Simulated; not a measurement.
# CaWO4: changing the functional

```xyz
12
Lattice="-2.6224 2.6224 5.6906 2.6224 -2.6224 5.6906 2.6224 2.6224 -5.6906" Properties=species:S:1:pos:R:3 pbc="T T T"
W     0.0000    0.0000    5.6906
W     2.6224    0.0000    2.8453
Ca    0.0000    0.0000    0.0000
Ca    0.0000    2.6224    2.8453
O     3.8741    0.7973    1.8934
O     3.4197    1.3707   -0.9519
O     1.3707   -0.7973    1.8934
O    -0.7973    1.2517    4.7387
O     1.3707    1.8251    0.9519
O     1.8251    1.2517    3.7973
O     1.2517    0.7973    6.6426
O     3.4197   -1.2517    3.7973
```

The cell comes from a database or a generator and needn't be the form met in nature.

Kept alike: task band structure; k mesh 7 × 7 × 7; occupations fermi-dirac, width 0.05 eV; no spin polarisation. Program: an electronic-structure code, built-in PAW. Cutoffs run from 420 to 500 eV. The mesh is that of the run's cell of 12 atoms. No spin-orbit coupling.

| functional | band gap (eV) | pressure (GPa) |
| --- | --- | --- |
| LDA | 4.318 | 0.10 |
| PBEsol | 4.382 | 5.02 |
| r2SCAN | 4.865 | 5.29 |

Pressure is positive in compression, with a Pulay correction for the finite cutoff. Gaps are the smaller of the mesh's and the band path's. All rows use potentials made for PBE.

The band gap runs from 4.318 (LDA) to 4.865 eV (r2SCAN). The pressure runs from 0.10 (LDA) to 5.29 GPa (r2SCAN).

Wall-clock times with 12 atoms in the input: PBEsol band structure, 23 s on 4 threads of AMD EPYC 7R13 (Zen 3); LDA band structure, 27 s on 4 threads of Intel Xeon Platinum 8259CL (Skylake/Cascade Lake); r2SCAN band structure, 37 s on 4 threads of Arm Neoverse V2. Each time covers all that its run computed. The hosts were shared, and the program was a development build.
